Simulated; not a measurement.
CoSi in space group P2_13 (No. 198; Co on 4a, Si on 4a) at seven volumes, DFT-LDA with PAW potentials, atoms relaxed in a fixed cubic cell at each. One row is withheld.

| V (Å³/atom) | P (GPa) |
|---|---|
| 9.365 | ? |
| 9.674 | 18.20 |
| 9.983 | 8.32 |
| 10.292 | -0.02 |
| 10.600 | -7.03 |
| 10.909 | -12.88 |
| 11.218 | -17.70 |

Fit the shown pressures and predict the withheld one.

P = (3/2)B₀(x^(7/2) − x^(5/2))[1 + (3/4)(B′ − 4)(x − 1)] with x = (V₀/V)^(2/3). Least squares on the six rows gives V₀ = 10.290 Å³/atom, B₀ = 254 GPa, B′ = 4.89. At V = 9.365, x = 1.0648 and P = 30.14 GPa. The run itself gave 29.88 GPa.

Symmetry was held in the LDA relaxation; phonons on a q-mesh show no instability. No spin polarisation was allowed.

Potentials: the later of the program's two PAW sets.
